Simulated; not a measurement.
The relaxed structure here is a generated cell of TaAs: the first start was made by a random draw of sites in a space group, and the end was not matched to a known phase here, so it may be hypothetical. Known forms of TaAs include space group No. 109.

A relaxed structure of TaAs. Space group Fd-3m (No. 227), AFLOW prototype AB_cF16_227_a_b (B32, as in NaTl). All values below come from PBEsol (plane waves to 420 eV, PAW, scalar-relativistic).

```cif
data_As2Ta2
_chemical_formula_sum 'As2 Ta2'
_space_group_name_H-M_alt 'P 1'
_space_group_IT_number 1
_cell_length_a 4.56372
_cell_length_b 4.56372
_cell_length_c 4.56372
_cell_angle_alpha 60.000
_cell_angle_beta 60.000
_cell_angle_gamma 60.000
loop_
_space_group_symop_operation_xyz
  'x, y, z'
loop_
_atom_site_label
_atom_site_type_symbol
_atom_site_fract_x
_atom_site_fract_y
_atom_site_fract_z
_atom_site_occupancy
As1 As 0.25000 0.25000 0.25000 1
As2 As 0.00000 0.00000 0.00000 1
Ta1 Ta 0.75000 0.75000 0.75000 1
Ta2 Ta 0.50000 0.50000 0.50000 1
```

```yaml
volume_per_atom: 16.80 Å³
density: 12.64 g/cm³
band_gap: zero (metallic)
Density of states at the Fermi level: about 0.15 states/eV/atom (0.05 eV Fermi–Dirac broadening, 13×13×13 k-mesh)
shortest_distances: As–Ta 2.79 Å; Ta–Ta 2.79 Å; As–As 2.79 Å
k-mesh: 13×13×13
```

Band energies at high-symmetry points (eV from the Fermi level; labels of this space group; no spin-orbit coupling), from −5 eV up to 3.2 eV:

```
point                                                              energies
-----  --------------------------------------------------------------------
Γ      -4.65 -4.65 -4.65 -3.14 -3.14 -3.14 -2.44 -2.44 -0.05 1.72 1.72 1.72
X                     -4.56 -4.56 -0.78 -0.78 0.25 0.25 0.26 0.26 0.55 0.55
U                   -3.85 -2.55 -1.85 -1.24 -0.71 -0.70 0.77 1.19 1.27 2.32
K                   -3.85 -2.55 -1.85 -1.24 -0.71 -0.70 0.77 1.19 1.27 2.32
L                           -2.45 -2.45 -1.61 0.04 0.04 1.98 1.98 2.35 2.53
W                   -2.85 -2.85 -1.82 -1.82 -0.70 -0.70 0.93 0.93 2.01 2.01
```

No spin polarisation in the result.

The run could not lose the symmetry of its start: the end is stationary, and may be a saddle point rather than a minimum.
